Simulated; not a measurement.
Relaxed-ion elastic tensor of BeSe (wurtzite, P6_3mc) in GPa (Voigt order), the unnamed program at the PBEsol level (PAW); density 4.33 g/cm³, 16.88 Å³ per atom.

```
 156  47.3  31.6   0.0   0.0   0.0
47.3   156  31.6   0.0   0.0   0.0
31.6  31.6   181   0.0   0.0   0.0
 0.0   0.0   0.0  44.2   0.0   0.0
 0.0   0.0   0.0   0.0  44.2   0.0
 0.0   0.0   0.0   0.0   0.0  54.3
```

Problem. Is the crystal mechanically stable?

Solution. Yes: the smallest eigenvalue of C is 44.2 GPa.

Problem. Work out the Voigt, Reuss and Hill averages.

Solution. K_V = 79.3, K_R = 79.2, K_H = 79.3; G_V = 54.0, G_R = 52.2, G_H = 53.1 GPa.

Problem. Give Young's modulus, Poisson's ratio, Pugh's ratio and the universal anisotropy index.

Solution. E = 9KG/(3K + G) = 130 GPa; ν = 0.23; K/G = 1.49 (brittle by the Pugh limit of 1.75); A_U = 5G_V/G_R + K_V/K_R − 6 = 0.17.

Problem. Estimate the sound speeds and the Debye temperature.

Solution. v_l = √((K + 4G/3)/ρ) = 5890 m/s, v_t = √(G/ρ) = 3500 m/s, mean 3880 m/s; Θ = (h/k)(3n/4πV)^(1/3) v_m = 450 K.

Problem. How much does each axis shrink under pressure?

Solution. Linear compressibilities β_i = Σ_j S_ij (j = 1 to 3): x 4.3, y 4.3, z 4.0 per TPa.

The start of the workflow was typed in or built on a structure type; neither database checked (COD, Materials Project) lists it. COD files the formula under space group No. 216, so this cell is another polymorph or a model. Its standing as an ambient phase is unchecked. The PBEsol relaxation kept the symmetry of its start; of distortions, only those at the zone centre were tested.

Potentials: the earlier of the program's two PAW sets. The files were generated under PBE; for other functionals the program regenerates the frozen cores, and for LDA and PBEsol the local potential too.
